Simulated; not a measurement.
A starting guess for ScGeCN:

```yaml
crystal:
  lattice:
    - [3.48108, 0.00000, 0.00000]
    - [-1.74054, 3.01470, 0.00000]
    - [0.00000, 0.00000, 5.65990]
  atoms:
    - { symbol: Sc, position: [0.33333, 0.66667, 0.50716] }
    - { symbol: Ge, position: [0.66667, 0.33333, 0.99731] }
    - { symbol: C, position: [0.33333, 0.66667, 0.10860] }
    - { symbol: N, position: [0.66667, 0.33333, 0.63692] }
```

### Question
What pressure and largest force component does DFT-r²SCAN with PAW potentials find here?

### Answer
-14.3 GPa and 1.36 eV/Å.

### Question
Cell and atoms are relaxed under the start's symmetry. What changes?

### Answer
The volume shrinks by 10.9 % and the energy changes by -104 meV/atom; space group P3m1. Structure at the end of this first relaxation, on a coarse k-mesh:
```yaml
crystal:
  lattice:
    - [3.38512, 0.00000, 0.00000]
    - [-1.69256, 2.93160, 0.00000]
    - [0.00000, 0.00000, 5.33247]
  atoms:
    - { symbol: Sc, position: [0.33333, 0.66667, 0.52483] }
    - { symbol: Ge, position: [0.66667, 0.33333, 0.99758] }
    - { symbol: C, position: [0.33333, 0.66667, 0.09303] }
    - { symbol: N, position: [0.66667, 0.33333, 0.63455] }
```

The start of the workflow was typed in or built on a structure type; neither database checked (COD, Materials Project) lists it. Its standing as an ambient phase is unchecked. The r²SCAN relaxation kept the symmetry of its start; whether a distortion lowers the energy is not shown. No spin polarisation was allowed.

Potentials: the earlier of the program's two PAW sets. The files were generated under PBE; for other functionals the program regenerates the frozen cores, and for LDA and PBEsol the local potential too.
